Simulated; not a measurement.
ZrSi2: field gradients at two levels of theory

Cell: an entry of the Crystallography Open Database (COD), ions relaxed with PBE at fixed cell.

Space group Cmcm (No. 63); a = 3.7060, b = 14.7350, c = 3.6720 Å.

| site | Wyckoff | site symmetry | x | y | z |
| --- | --- | --- | --- | --- | --- |
| Zr | 4c | m2m | 0.5000 | 0.6052 | 0.2500 |
| Si3 | 4c | m2m | 0.5000 | 0.9467 | 0.2500 |
| Si5 | 4c | m2m | 0.5000 | 0.2496 | 0.2500 |

One atom of each set is listed; the run and its k-mesh use a cell of 6 atoms with edges of 7.60, 7.60, 3.67 Å.

First run. Computed with an electronic-structure code: DFT, PBE, plane waves and PAW, scalar-relativistic, 420 eV cutoff, Γ-centred 9×9×9 k-points, Fermi–Dirac smearing 0.05 eV.

```json
{"site": "Zr", "V_zz (10²¹ V/m²)": "1.15", "η": "0.75"}
{"site": "Si3", "V_zz (10²¹ V/m²)": "3.73", "η": "0.48"}
{"site": "Si5", "V_zz (10²¹ V/m²)": "-4.25", "η": "0.03"}
```

Second run. The same atoms and settings, except that the functional is r2SCAN and the cutoff is 500 eV.

**Question.** What does the second run give?

**Answer.** 

```csv
site,V_zz,η,change of V_zz
Zr,1.05,0.90,-0.10
Si3,3.76,0.52,+0.03
Si5,-4.36,0.03,-0.11
```

The largest change of V_zz is on Si5, from -4.25 to -4.36. In per cent, |V_zz| changes by +1 to +3 on Si (all sites that start above 2). Where |V_zz| stays above 0.1, η moves most on Zr, from 0.75 to 0.90.

With no gap above 0.1 eV, as in a metal, the gradients can converge slowly in k. Without spin–orbit coupling (the program notes it for Zr) the gradients can shift by some per cent, and by up to a factor of two, as the program warns.

Of two timed runs behind this (inputs of 6 atoms), the shorter needed 84 s of wall time and the longer 85 s, on one thread of Arm Neoverse V1. Launch command: `dft run input.yaml --threads 1 --pin off --max-ram 3072MiB --backend cpu --events-out ev --progress --plain --runs-dir out`. The hosts were shared, so the times are rough. The program was a development build.
